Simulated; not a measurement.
CsGeI$_{3}$:
```xyz
5
Lattice="4.2524 2.4551 3.6202 -4.2524 2.4551 3.6202 0.0000 -4.9103 3.6202" Properties=species:S:1:pos:R:3 pbc="T T T"
Cs     0.0000     0.0000     6.4857
Ge     0.0000     0.0000     1.3762
I      0.0000    -2.4212     2.7663
I     -2.0968     1.2106     2.7663
I      2.0968     1.2106     2.7663
```

DFT-PBE with PAW potentials gives a gap of 1.04 eV without spin–orbit coupling, maximum at T, minimum at T.

Q: What happens when spin–orbit coupling is switched on?

A: The gap falls by 0.15 eV, to 0.89 eV; maximum at T, minimum at H0.

Q: Give the electron effective mass with spin–orbit coupling.

A: 0.14, 0.24, 10 mₑ (principal values).

Q: Give the hole effective mass with spin–orbit coupling.

A: 0.12, 0.22, 0.22 mₑ (principal values).

Space group R3m. The workflow started from a Materials Project entry (that database holds measured and hypothetical structures alike); the Crystallography Open Database files this formula in space group No. 160, but the cells were not matched. Whether it is the stable phase at ambient conditions was not checked. Symmetry was held in the PBE relaxation; of distortions, only those at the zone centre were tested.

Potentials: the later of the program's two PAW sets.
